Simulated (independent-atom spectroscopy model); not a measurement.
# Gd₂CuO₄: X-ray optical constants

Material: Gd₂CuO₄, density 8.222 g/cm³ (from a cell in the Crystallography Open Database). With n = 1 − δ + iβ, δ and β are computed by summing Henke factors over the formula unit; they are rough near edges. The attenuation length counts photoabsorption alone, and no critical angle is given where β exceeds 0.3 δ.

Input settings:

```yaml
task: "optics"
elements: ["Gd", "Cu", "O"]
counts: [2, 1, 4]
density: 8.222   # g/cm^3
photon_energy: [91.84, 277.0, 443.0, 1740.0, 2984.3, 3100.0, 6403.8, 7000.0, 9251.7, 17700.0, 22162.9]   # eV
```

```
hν (eV)          δ          β  attenuation length (μm)  critical angle (°)
  91.84  4.650e-02  3.076e-02                   0.0349                   –
    277  9.320e-03  3.741e-03                   0.0952                   –
    443  3.859e-03  1.303e-03                    0.171                   –
   1740  4.007e-04  1.876e-04                    0.302                   –
 2984.3  1.563e-04  3.063e-05                     1.08                1.01
   3100  1.451e-04  2.684e-05                     1.19               0.976
 6403.8  3.259e-05  2.078e-06                     7.41               0.463
   7000  2.628e-05  1.507e-06                     9.35               0.415
 9251.7  1.617e-05  2.526e-06                     4.22               0.326
  17700  4.673e-06  2.370e-07                     23.5               0.175
22162.9  2.973e-06  1.020e-07                     43.6               0.140
```

The total electron density is 2.12 per Å³.
